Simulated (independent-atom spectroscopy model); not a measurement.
# X-ray fluorescence of Li₆V₂OF₁₁

Material: Li₆V₂OF₁₁, density 2.951 g/cm³ (from a DFT-relaxed cell). Calculated with the Sherman equation for a thick sample under monochromatic light: primary fluorescence only, ideal detector. Only a fixed set of main lines is modelled (Kα, Kβ; from Sc Lℓ, Lη, Lα, Lβ1-4,6,15, Lγ1-3; from Gd Mα and Mβ, which are rough), and Siegbahn partners within 80 eV are merged at their weighted mean. Lines under 1 keV or 0.3 % are left out.

Conditions: 40 keV photons, incidence 45°, take-off 45° from the surface.

| energy (keV) | assignment | relative intensity | depth (μm) |
| --- | --- | --- | --- |
| 4.950 | V Kα1,2 | 100.0 | 35 |
| 5.427 | V Kβ1,3 | 17.1 | 46 |

The depth is the 1/e sampling depth of each line in this geometry.

No peak is listed for Li, O, F: its lines are not excited, lie outside the range or fall under the cut.
